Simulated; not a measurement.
An input:

Input:
```yaml
crystal:
  lattice:
    - [5.0328773809, 0.0, 0.0]
    - [0.0, 6.187353031, 0.0]
    - [0.0, 0.0, 3.768133069]
  atoms:
    - { symbol: Cu, position: [0.0, 0.0, 0.0] }
    - { symbol: Cu, position: [0.5, 0.5, 0.5] }
    - { symbol: Se, position: [0.1853737629, 0.3860225787, 0.0] }
    - { symbol: Se, position: [0.8146262371, 0.6139774213, 0.0] }
    - { symbol: Se, position: [0.6853737629, 0.1139774213, 0.5] }
    - { symbol: Se, position: [0.3146262371, 0.8860225787, 0.5] }
kpoints:
  mp_grid: { grid: [8, 7, 11] }
  band_path:
    path:
      - [[0.0, 0.0, 0.0], [0.5, 0.0, 0.0], [0.5, 0.5, 0.0], [0.0, 0.5, 0.0], [0.0, 0.0, 0.0], [0.0, 0.0, 0.5], [0.5, 0.0, 0.5], [0.5, 0.5, 0.5], [0.0, 0.5, 0.5], [0.0, 0.0, 0.5]]  # Γ-X-S-Y-Γ-Z-U-R-T-Z
      - [[0.5, 0.0, 0.0], [0.5, 0.0, 0.5]]  # X-U
      - [[0.0, 0.5, 0.0], [0.0, 0.5, 0.5]]  # Y-T
      - [[0.5, 0.5, 0.0], [0.5, 0.5, 0.5]]  # S-R
    npoints: 9
hamiltonian:
  xc: r2scan
  pseudopotentials: { kind: paw }
scf:
  n_extra_bands: 12
  convergence: { dr2_threshold: 0.0000000001 }
  occupations: { method: gaussian, width: 0.05 }
checkpoint: { write: metal.run }
output:
  forces: true
  stress: true
  eigenvalues: true
  cutoff_correction: 700 eV
  dos:
    e_range: [-15.0, 12.0]
    de: 0.05
    nscf_kmesh: { grid: [13, 10, 17] }
    projected: { site_lists: { cell: [Cu, Se] } }
```

Task: How many symmetry operations and irreducible k-points will the run report?

Result: 8 operations, 120 of 616 k-points.

Task: With a cutoff of 500 eV, how many plane waves at Γ?

Result: 2993.

It took about 5 core-minutes (a rough figure) on shared server cores.

Space group Pnnm. The first step of the workflow began from a Materials Project structure, measured or hypothetical; the Crystallography Open Database files this formula in space group No. 58, but the cells were not matched. Its standing as an ambient phase is unchecked. The r²SCAN relaxation kept the symmetry of its start; its stability against distortions is not shown here. The run is not spin-polarised.

Potentials: the later of the program's two PAW sets.

The program is a plane-wave DFT code.
